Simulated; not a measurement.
Ti₃AlC (anti-perovskite, Pm-3m) is relaxed with LDA in a plane-wave PAW code. What lattice parameters of the conventional cell result?

a = 4.105 Å.

Is it a metal or does it have a gap at this level?

No gap at this level.

The first step of the workflow began from a Materials Project structure, measured or hypothetical; the Crystallography Open Database copy checked does not list it. Its standing as an ambient phase is unchecked. The LDA relaxation kept the symmetry of its start; whether a distortion lowers the energy is not shown. The run is not spin-polarised.

Potentials: the earlier of the program's two PAW sets. The files were generated under PBE; for other functionals the program regenerates the frozen cores, and for LDA and PBEsol the local potential too.
